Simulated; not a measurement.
A relaxation computed with an electronic-structure code, from input to last step.

```yaml
crystal:
  lattice:
    - [3.6476477915, 0.0, 0.0]
    - [0.0, 3.6476477915, 0.0]
    - [0.0, 0.0, 5.5655868483]
  atoms:
    - { symbol: B, position: [0.0, 0.5, 0.7] }
    - { symbol: B, position: [0.5, 0.0, 0.3] }
    - { symbol: Pt, position: [0.0, 0.0, 0.0] }
    - { symbol: Pt, position: [0.5, 0.5, 0.0] }
    - { symbol: Pt, position: [0.0, 0.5, 0.27] }
    - { symbol: Pt, position: [0.5, 0.0, 0.73] }
basis:
  ecutwfc: 420
kpoints:
  mp_grid: { grid: [6, 6, 4] }
hamiltonian:
  xc: pbe
scf:
  occupations: { method: gaussian, width: 0.1 }
  lower_state_search: "off"
output:
  forces: true
  stress: true
  eigenvalues: true
relax:
  adjacent_minimum: "off"
  f_tol: 0.04
  max_steps: 70
  cell: { stress_tol: 0.4 }
```

```bash
dft run input.yaml --threads 1 --pin off --max-ram 2560MiB --backend cpu --events-out ev --progress --plain --runs-dir out
```

Level of theory: DFT PBE, scalar-relativistic, plane waves, PAW.

Of 10 frames 10 are shown, positions in Å and forces in eV/Å; the SCF threshold varies from step to step. Steps run on the plane waves of an earlier cell, with a Pulay correction in the pressure. The basis is chosen afresh for the last frame, the zero of the energies, and at times for earlier ones too; energy and pressure step there, also at an unchanged geometry.

```xyz
6
Lattice="3.6476 0.0000 0.0000 0.0000 3.6476 0.0000 0.0000 0.0000 5.5656" Properties=species:S:1:pos:R:3:forces:R:3 pbc="T T T" step=1 free_energy_over_end_meV_per_atom=1755.00 pressure_GPa=71.64
B     0.0000    1.8238    3.8959    0.0000    0.0000   -0.3431
B     1.8238    0.0000    1.6697    0.0000    0.0000    0.3431
Pt    0.0000    0.0000    0.0000    0.0000    0.0000    0.0000
Pt    1.8238    1.8238    0.0000    0.0000    0.0000    0.0000
Pt    0.0000    1.8238    1.5027    0.0000    0.0000   14.9494
Pt    1.8238    0.0000    4.0629    0.0000    0.0000  -14.9494
6
Lattice="3.7392 0.0000 0.0000 0.0000 3.7392 0.0000 0.0000 0.0000 5.6733" Properties=species:S:1:pos:R:3:forces:R:3 pbc="T T T" step=2 free_energy_over_end_meV_per_atom=844.61 pressure_GPa=17.17
B     0.0000    1.8696    3.9795    0.0000    0.0000    0.4553
B     1.8696    0.0000    1.6937    0.0000    0.0000   -0.4553
Pt    0.0000    0.0000    0.0000    0.0000    0.0000    0.0000
Pt    1.8696    1.8696    0.0000    0.0000    0.0000    0.0000
Pt    0.0000    1.8696    1.7269    0.0000    0.0000    7.0959
Pt    1.8696    0.0000    3.9464    0.0000    0.0000   -7.0959
6
Lattice="3.7379 0.0000 0.0000 0.0000 3.7379 0.0000 0.0000 0.0000 5.5835" Properties=species:S:1:pos:R:3:forces:R:3 pbc="T T T" step=3 free_energy_over_end_meV_per_atom=460.27 pressure_GPa=8.21
B     0.0000    1.8689    3.9839    0.0000    0.0000    1.3845
B     1.8689    0.0000    1.5996    0.0000    0.0000   -1.3845
Pt    0.0000    0.0000    0.0000    0.0000    0.0000    0.0000
Pt    1.8689    1.8689    0.0000    0.0000    0.0000    0.0000
Pt    0.0000    1.8689    1.8949    0.0000    0.0000    4.3948
Pt    1.8689    0.0000    3.6886    0.0000    0.0000   -4.3948
6
Lattice="3.7347 0.0000 0.0000 0.0000 3.7347 0.0000 0.0000 0.0000 5.5099" Properties=species:S:1:pos:R:3:forces:R:3 pbc="T T T" step=4 free_energy_over_end_meV_per_atom=180.36 pressure_GPa=5.60
B     0.0000    1.8674    4.0775    0.0000    0.0000    1.6182
B     1.8674    0.0000    1.4324    0.0000    0.0000   -1.6182
Pt    0.0000    0.0000    0.0000    0.0000    0.0000    0.0000
Pt    1.8674    1.8674    0.0000    0.0000    0.0000    0.0000
Pt    0.0000    1.8674    2.0626    0.0000    0.0000    2.0655
Pt    1.8674    0.0000    3.4474    0.0000    0.0000   -2.0655
6
Lattice="3.7676 0.0000 0.0000 0.0000 3.7676 0.0000 0.0000 0.0000 5.4716" Properties=species:S:1:pos:R:3:forces:R:3 pbc="T T T" step=5 free_energy_over_end_meV_per_atom=27.41 pressure_GPa=3.37
B     0.0000    1.8838    4.2458    0.0000    0.0000    0.2719
B     1.8838    0.0000    1.2258    0.0000    0.0000   -0.2719
Pt    0.0000    0.0000    0.0000    0.0000    0.0000    0.0000
Pt    1.8838    1.8838    0.0000    0.0000    0.0000    0.0000
Pt    0.0000    1.8838    2.2252    0.0000    0.0000    0.8039
Pt    1.8838    0.0000    3.2464    0.0000    0.0000   -0.8039
6
Lattice="3.8275 0.0000 0.0000 0.0000 3.8275 0.0000 0.0000 0.0000 5.5012" Properties=species:S:1:pos:R:3:forces:R:3 pbc="T T T" step=6 free_energy_over_end_meV_per_atom=2.29 pressure_GPa=-0.22
B     0.0000    1.9137    4.3704    0.0000    0.0000    0.3810
B     1.9137    0.0000    1.1308    0.0000    0.0000   -0.3810
Pt    0.0000    0.0000    0.0000    0.0000    0.0000    0.0000
Pt    1.9137    1.9137    0.0000    0.0000    0.0000    0.0000
Pt    0.0000    1.9137    2.3880    0.0000    0.0000   -0.2040
Pt    1.9137    0.0000    3.1132    0.0000    0.0000    0.2040
6
Lattice="3.8314 0.0000 0.0000 0.0000 3.8314 0.0000 0.0000 0.0000 5.5097" Properties=species:S:1:pos:R:3:forces:R:3 pbc="T T T" step=7 free_energy_over_end_meV_per_atom=1.91 pressure_GPa=-0.92
B     0.0000    1.9157    4.4116    0.0000    0.0000   -0.2657
B     1.9157    0.0000    1.0981    0.0000    0.0000    0.2657
Pt    0.0000    0.0000    0.0000    0.0000    0.0000    0.0000
Pt    1.9157    1.9157    0.0000    0.0000    0.0000    0.0000
Pt    0.0000    1.9157    2.3968    0.0000    0.0000    0.2125
Pt    1.9157    0.0000    3.1128    0.0000    0.0000   -0.2125
6
Lattice="3.8294 0.0000 0.0000 0.0000 3.8294 0.0000 0.0000 0.0000 5.4773" Properties=species:S:1:pos:R:3:forces:R:3 pbc="T T T" step=8 free_energy_over_end_meV_per_atom=1.20 pressure_GPa=0.97
B     0.0000    1.9147    4.3811    0.0000    0.0000   -0.0219
B     1.9147    0.0000    1.0962    0.0000    0.0000    0.0219
Pt    0.0000    0.0000    0.0000    0.0000    0.0000    0.0000
Pt    1.9147    1.9147    0.0000    0.0000    0.0000    0.0000
Pt    0.0000    1.9147    2.3879    0.0000    0.0000   -0.0734
Pt    1.9147    0.0000    3.0894    0.0000    0.0000    0.0734
6
Lattice="3.8325 0.0000 0.0000 0.0000 3.8325 0.0000 0.0000 0.0000 5.4851" Properties=species:S:1:pos:R:3:forces:R:3 pbc="T T T" step=9 free_energy_over_end_meV_per_atom=1.01 pressure_GPa=0.00
B     0.0000    1.9163    4.3824    0.0000    0.0000   -0.0057
B     1.9163    0.0000    1.1027    0.0000    0.0000    0.0057
Pt    0.0000    0.0000    0.0000    0.0000    0.0000    0.0000
Pt    1.9163    1.9163    0.0000    0.0000    0.0000    0.0000
Pt    0.0000    1.9163    2.3857    0.0000    0.0000   -0.0053
Pt    1.9163    0.0000    3.0994    0.0000    0.0000    0.0053
6
Lattice="3.8325 0.0000 0.0000 0.0000 3.8325 0.0000 0.0000 0.0000 5.4851" Properties=species:S:1:pos:R:3:forces:R:3 pbc="T T T" step=10 free_energy_over_end_meV_per_atom=0.00 pressure_GPa=0.02
B     0.0000    1.9163    4.3824    0.0000    0.0000   -0.0043
B     1.9163    0.0000    1.1027    0.0000    0.0000    0.0043
Pt    0.0000    0.0000    0.0000    0.0000    0.0000    0.0000
Pt    1.9163    1.9163    0.0000    0.0000    0.0000    0.0000
Pt    0.0000    1.9163    2.3857    0.0000    0.0000   -0.0043
Pt    1.9163    0.0000    3.0994    0.0000    0.0000    0.0043
```

The start puts this composition into another compound's structure type, which needn't suit it. At the end the space group is P4/nmm (tolerance 0.05 Å).

Time: 71 s on 1 thread of Arm Neoverse V1 (shared host), peak memory 0.38 GiB.

The k mesh is coarse. Spin–orbit coupling is left out, which can shift energies with elements as heavy as these.